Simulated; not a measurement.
ZrSe2 (CdI2 type, P-3m1), r²SCAN+D4 in a plane-wave PAW code, all energies at zero smearing, with the estimated change up to a 700 eV cutoff added, with one set of potentials and settings (totals compare only within such a set). Cell of 3 atoms (1 Zr, 2 Se): -15156.334 eV.

```tsv
element	reference phase	E (eV/atom)
Zr	P6_3/mmc, 2 atoms in the cell	-4195.0904
Se	P3_121, 3 atoms in the cell	-5478.2513
```

Formation energy per atom, worked out: (-15156.334 − 1×(-4195.0904) − 2×(-5478.2513))/3 = -1.581 eV/atom (-152 kJ per mol of atoms), at 0 K, without zero-point energy or fitted corrections.

Symmetry was held in the r²SCAN+D4 relaxation; phonons on a q-mesh show no instability. The run is not spin-polarised. The references are the lowest solids computed at this level, not always the standard phases.

Potentials: the later of the program's two PAW sets.
